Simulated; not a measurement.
Ti2C in space group Fd-3m (No. 227; Ti on 32e, C on 16d) at seven volumes, plane-wave PAW PBEsol, atoms relaxed at each in a fixed cubic cell. One row is withheld.

```tsv
V (Å³/atom)	P (GPa)
11.841	17.21
12.231	?
12.622	4.88
13.012	0.00
13.402	-4.16
13.793	-7.70
14.183	-10.69
```

Q: Fit the shown pressures and predict the withheld one.

A: Third-order Birch–Murnaghan: P = (3/2)B₀(x^(7/2) − x^(5/2))[1 + (3/4)(B′ − 4)(x − 1)] with x = (V₀/V)^(2/3). Least squares on the six rows gives V₀ = 13.012 Å³/atom, B₀ = 149.3 GPa, B′ = 4.26. At V = 12.231, x = 1.0421 and P = 10.55 GPa. The run itself gave 10.58 GPa.

The workflow started from a Materials Project entry (that database holds measured and hypothetical structures alike); the Crystallography Open Database copy checked does not list it. Its standing as an ambient phase is unchecked. The cell was relaxed with PBEsol under the symmetry of its start; its stability against distortions is not shown here. The run is not spin-polarised.

Potentials: the earlier of the program's two PAW sets. The files were generated under PBE; for other functionals the program regenerates the frozen cores, and for LDA and PBEsol the local potential too.
